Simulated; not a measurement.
Structures of IrRu₂: which is lowest?

Plane-wave DFT with scalar-relativistic PAW potentials, cutoff 420 eV, Γ-centred meshes chosen by cell and gap, Gaussian smearing with energies taken to zero width. Every cell was relaxed (cell and atoms) in a run of its own, within the symmetry of its start. Functional: PBE.

Relaxed structures (starts from databases or built by putting these elements on another compound's sites):
A. Fm-3m, 3 atoms in the computed cell, a = 5.871 Å; sites (symmetry × multiplicity) Ru -43m × 8, Ir m-3m × 4; start: built
B. Fd-3m, 6 atoms in the computed cell, a = 7.075 Å; sites (symmetry × multiplicity) Ru .-3m × 16, Ir -43m × 8; start: built
C. P6/mmm, 3 atoms in the computed cell, a = 4.289 Å, c = 2.698 Å; sites (symmetry × multiplicity) Ru -6m2 × 2, Ir 6/mmm × 1; start: built

Problem. Rank them by energy. Could pressure change the order?

Solution.
| structure | group | E − E(lowest) (meV/atom) | V (Å³/atom) | gap on mesh (eV) |
| --- | --- | --- | --- | --- |
| C | P6/mmm | 0.0 | 14.33 | 0.00 |
| B | Fd-3m | 400 | 14.76 | 0.00 |
| A | Fm-3m | 507 | 16.86 | 0.00 |

C is lowest, 400 meV/atom under B. The lowest is also the densest of these, so pressure wouldn't bring one of the others in at first order. Other structures may lie lower than all of these, and vibrations aren't counted.

Spin-orbit coupling is left out, which matters for the bands of heavy elements.

Cost: 3 timed runs behind this (PBE cell relaxation; inputs of 3 to 6 atoms) took 39 to 48 s of wall time each, on one thread of Arm Neoverse V2 or Intel Xeon Platinum 8488C (Sapphire Rapids), where recorded. Launch command of the longest: `dft run input.yaml --threads 1 --pin off --max-ram 2560MiB --backend cpu --events-out ev --progress --plain --runs-dir out`. Some hosts were shared with other jobs. The program was a development build.
